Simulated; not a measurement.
**Reading a calculation: RaSe (CsCl-type structure)**

Computed with an electronic-structure code (plane waves, PAW, 600 eV cutoff): HSE06, scalar-relativistic, no spin polarisation, 4×4×4 k-mesh, Gaussian smearing of 0.05 eV. The datasets are the program's generated set soft_2.

This is a trial structure: the heavier alkaline earths' oxides and chalcogenides take the rock-salt structure.

The relaxed structure (symmetry read at 0.01 Å). Symmetry: Pm-3m, No. 221, cubic system. Conventional cell: a = 4.070 Å, b = 4.070 Å, c = 4.070 Å, α = 90.00°, β = 90.00°, γ = 90.00°. Ra (site symmetry m-3m) is surrounded by 8 Se at 3.53 Å. Se (site symmetry m-3m) is surrounded by 8 Ra at 3.53 Å. (Neighbours are counted to 15 % beyond the shortest distance.)

Question: Should it be a metal or an insulator?

Answer: Formal charges Ra²⁺, Se²⁻ balance and leave closed shells on every ion, so a band insulator is expected, and the gap is 2.49 eV.

Question: What fixes the bond lengths?

Answer: Shannon's ionic radii give a check on the bond lengths: Ra²⁺ with 8 neighbours 1.48 Å + Se²⁻ 1.98 Å (six-fold value) = 3.46 Å against a computed mean of 3.53 Å. Sums and bonds agree within 3 %, so ion sizes set the bond lengths.

Question: How stiff is it, in energy terms?

Answer: B0·V0 = 39.1 GPa × 33.72 Å³ = 8.22 eV/atom sets the scale: near the minimum ΔE ≈ ½ B0 V0 x², with x = V/V0 − 1, and a pressure of 0.4 GPa squeezes the volume by about 1 %. At the ends of the curve: x = −4.0 % predicts 6.6 meV/atom and the run gives 7.1; x = +4.0 % predicts 6.6 meV/atom and the run gives 6.1. Compression costs more and expansion less than the parabola says, since the crystal stiffens as it shrinks; B0′ measures that.

All results together:

```
Volume                         : 33.72 Å³/atom
Band gap                       : 2.49 eV
Smallest direct gap            : 2.53 eV
Bulk modulus (Birch–Murnaghan) : 39 GPa
Pressure derivative B0′        : 4.4
```

No spin–orbit coupling, a notable omission for heavy elements. Pressures of hybrids are less tightly converged.

Run times: 5 of the runs behind this (HSE06 single point; inputs of 2 atoms) needed 49 s to 5.7 min of wall time each (median 51 s), on 4 threads of Intel Xeon Platinum 8488C (Sapphire Rapids). Launch command: `dft run input.yaml --threads 4 --pin off --max-ram 6144MiB --backend cpu --events-out ev --progress --plain --runs-dir out`. The hosts were shared, and the program was a development build.
